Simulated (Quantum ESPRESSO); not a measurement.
Ca(BH4)2, space group I-42d (No. 122):

```xyz
22
Lattice="-2.9709 2.9709 6.5629 2.9709 -2.9709 6.5629 2.9709 2.9709 -6.5629" Properties=species:S:1:pos:R:3 pbc="T T T"
Ca     0.0000     0.0000     0.0000
Ca     0.0000     2.9709     3.2815
B      0.0000     0.0000     2.8845
B      0.0000     0.0000    10.2414
B      0.0000     2.9709     0.3969
B      0.0000     2.9709     6.1660
H      0.8403    -0.5685     2.2016
H      2.4024     2.1305     4.3613
H      2.1305     3.5394    -4.3613
H      0.5685     0.8403    10.9243
H      0.8403     3.5394     1.0799
H      2.4024     0.8403    -1.0799
H      2.1305    -0.5685     7.6428
H      0.5685     2.1305     5.4831
H      2.3551     2.2019    -2.9503
H      2.2019     3.5866     2.9503
H      0.6157     0.7689     3.6126
H      0.7689    -0.6157     9.5133
H      2.3551     0.7689     6.2318
H     -0.7689     2.3551     6.8941
H      0.6157     2.2019    -0.3312
H      3.7398     0.6157     0.3312
```
The cell comes from the Materials Project (a computed structure). It is Ca(BH4)2 in I-42d; whether this form has been observed was not checked. Stability against distortions was not tested. Forces on the atoms reach 0.11 eV/Å at this level.

```csv
site,Wyckoff letter,site symmetry
Ca,a,-4
B,c,2
H1,e,1
H2,e,1
```

Cores are frozen. Against all-electron runs on small test molecules, this scheme's |Vzz| missed by −3 to +1 % on H. Ca had no test against all-electron runs.

### Question
Where does symmetry force the field gradient to vanish or to be axial, and what does the PAW reconstruction of the field gradient on a scalar-relativistic PBE ground state (a modified build of Quantum ESPRESSO, JTH datasets) give?

### Answer
```tsv
site	by symmetry	Vzz (a.u.)	η_Q
Ca	axial, η = 0 (an axis of order 3 or more)	-0.043	0.00
B	η is free	under 0.02	–
H1	η is free	0.176	0.11
H2	η is free	0.184	0.14
```
